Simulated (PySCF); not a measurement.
A molecule has these computed properties:

| Item | Value |
|---|---|
| highest occupied level (PBE/def2-TZVPD, PySCF; gas phase, geometry B3LYP-D3(BJ)/def2-SVP) | -12.74 eV |
| highest occupied level (M06-2X/def2-TZVPD, PySCF; gas phase, geometry B3LYP-D3(BJ)/def2-SVP) | -14.71 eV |
| orbital gap (PBE/def2-TZVPD, PySCF; gas phase, geometry B3LYP-D3(BJ)/def2-SVP) | 3.09 eV |
| orbital gap (M06-2X/def2-TZVPD, PySCF; gas phase, geometry B3LYP-D3(BJ)/def2-SVP) | 6.70 eV |
| highest occupied level (r2SCAN/def2-TZVPD, PySCF; gas phase, geometry B3LYP-D3(BJ)/def2-SVP) | -12.96 eV |
| orbital gap (r2SCAN/def2-TZVPD, PySCF; gas phase, geometry B3LYP-D3(BJ)/def2-SVP) | 3.38 eV |

Q: To which candidate do these values belong?
(A) C2H5Te+ (SMILES C=[Te+]C)
(B) C2H6Ga+ (SMILES [CH3][Ga+][CH3])
(C) Cl3Te+ (SMILES Cl[Te+](Cl)Cl)
(D) H2STe (SMILES S[TeH])

A: A, C2H5Te+ (SMILES C=[Te+]C), run as a closed-shell cation. The others differ: H2STe (SMILES S[TeH]) has highest occupied level -5.65 eV (PBE/def2-TZVPD, PySCF; gas phase, geometry PBE-D3(BJ)/def2-TZVP) and highest occupied level -5.89 eV (r2SCAN/def2-TZVPD, PySCF; gas phase, geometry PBE-D3(BJ)/def2-TZVP); Cl3Te+ (SMILES Cl[Te+](Cl)Cl) has orbital gap 4.51 eV (r2SCAN/def2-TZVPD, PySCF) and orbital gap 4.04 eV (PBE/def2-TZVPD, PySCF); C2H6Ga+ (SMILES [CH3][Ga+][CH3]) has orbital gap 6.20 eV (r2SCAN/def2-TZVPD, PySCF; gas phase, geometry ωB97X-D3(BJ)/def2-SVP) and orbital gap 5.67 eV (PBE/def2-TZVPD, PySCF; gas phase, geometry r2SCAN-D4/def2-SVP).
